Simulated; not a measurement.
SrVO$_{3}$:
```
SrVO3
1.0
    3.82537     0.00000     0.00000
    0.00000     3.82537     0.00000
    0.00000     0.00000     3.82537
Sr V O
1 1 3
Cartesian
  0.00000   0.00000   0.00000
  1.91269   1.91269   1.91269
  0.00000   1.91269   1.91269
  1.91269   1.91269   0.00000
  1.91269   0.00000   1.91269
```
Starting moments (μB, in the order of the atoms Sr V O O O): 0.0 1.2 -0.1 -0.1 -0.1.

Relaxed with HSE06. Special points in fractions of this cell's reciprocal vectors: Γ (0.000, 0.000, 0.000); X (0.000, 0.500, 0.000); M (0.500, 0.500, 0.000); R (0.500, 0.500, 0.500).

Question: List the band energies nearest the Fermi level at these points for HSE06 in a plane-wave PAW code.

Answer: In eV from the Fermi level; about four levels below and three above (degenerate sets whole), none deeper than 8.9 eV; points with the same levels are listed once.

```json
[
 {"k": "Γ ↑", "below": "-3.12 -3.12 -3.12 -2.12 -2.12 -2.12", "above": "1.75 1.75 4.45 4.45"},
 {"k": "X ↑", "below": "-4.98 -3.63 -3.63 -2.02", "above": "0.50 0.50 1.77"},
 {"k": "M ↑", "below": "-5.08 -4.50 -4.50 -2.85", "above": "0.44 0.44 0.97"},
 {"k": "R ↑", "below": "-7.26 -7.26 -7.26 -2.75 -2.75 -2.75", "above": "1.25 1.25 1.25"},
 {"k": "Γ ↓", "below": "-4.23 -4.23 -4.23 -3.24 -3.24 -3.24", "above": "0.56 0.56 0.56"},
 {"k": "X ↓", "below": "-5.43 -5.43 -5.10 -3.74 -3.74", "above": "0.74 2.47 2.63 2.63"},
 {"k": "M ↓", "below": "-5.11 -4.61 -4.61 -2.99", "above": "2.64 2.64 3.17"},
 {"k": "R ↓", "below": "-6.93 -6.93 -6.93 -2.90 -2.90 -2.90", "above": "3.40 3.40 3.40"}
]
```

Space group Pm-3m (cubic perovskite). The HSE06 relaxation kept the symmetry of its start. Spin order of the final state: ferromagnetic, chosen from 3 collinear starts compared on coarse meshes with r²SCAN (ties went to the first, and starts can fall back to one state), not a proven ground state. Real SrVO$_{3}$ is a paramagnetic metal without ordered moments, so the spin splitting here belongs to the calculated ferromagnetic state. Other orbital occupations within this spin state were not tried. The hybrid run found no gap, on a coarse k-mesh. Spin–orbit coupling is left out wherever it is not named.

Potentials: the later of the program's two PAW sets.
